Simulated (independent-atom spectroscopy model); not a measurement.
**CsTiZnOF₅: ion backscattering**

Material: CsTiZnOF₅, density 4.052 g/cm³ (from a DFT-relaxed cell). Calculated for a thin film: kinematic factor at the mean atomic weight, Rutherford cross section in the laboratory frame with L'Ecuyer screening, area = atoms × cross section. Energy loss, isotope splitting and nuclear resonances are left out, resolution is ideal, and atoms about as light as the ion give no peak.

Conditions: 1.5 MeV ⁴He ions, scattering angle 160°.

```
energy (keV)  assignment  relative intensity  kinematic factor  cross section (b/sr)
         556           O                 1.9            0.3708                 0.139
         654           F                12.5            0.4360                 0.182
        1084          Ti                16.0            0.7224                  1.16
        1183          Zn                29.8            0.7884                  2.17
        1335          Cs               100.0            0.8897                  7.29
```

Problem. How do the shares of the listed intensity compare with the atomic fractions?

Solution. Cs: 62.4 % of the intensity, 11.1 % of the atoms; Zn: 18.6 % of the intensity, 11.1 % of the atoms; Ti: 10.0 % of the intensity, 11.1 % of the atoms; F: 7.8 % of the intensity, 55.6 % of the atoms; O: 1.2 % of the intensity, 11.1 % of the atoms. The Rutherford cross section grows roughly as Z².
